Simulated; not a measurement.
An input:

Input:
```yaml
crystal:
  lattice:
    - [0.0, 3.1918221995, 3.1918221995]
    - [3.1918221995, 0.0, 3.1918221995]
    - [3.1918221995, 3.1918221995, 0.0]
  atoms:
    - { symbol: Na, position: [0.25, 0.25, 0.25] }
    - { symbol: Na, position: [0.75, 0.75, 0.75] }
    - { symbol: S, position: [0.0, 0.0, 0.0] }
kpoints:
  mp_grid: { grid: [8, 8, 8] }
basis: { xc_grid: 2 }
hamiltonian:
  xc: lda
  pseudopotentials: { kind: paw }
scf:
  occupations: { method: gaussian, width: 0.01 }
relax:
  f_tol: 0.002
  max_steps: 60
  cell: { stress_tol: 0.008 }
output: { eigenvalues: true }
```

Question: How many symmetry operations and irreducible k-points will the run report?

Answer: 48 operations, 29 of 512 k-points.

Question: With a cutoff of 420 eV, how many plane waves at Γ?

Answer: 1243.

It took around 4 core-seconds (rough) on shared server cores.

Space group Fm-3m (anti-fluorite). Symmetry was held in the LDA relaxation.

Potentials: the later of the program's two PAW sets.

The program is a plane-wave DFT code.
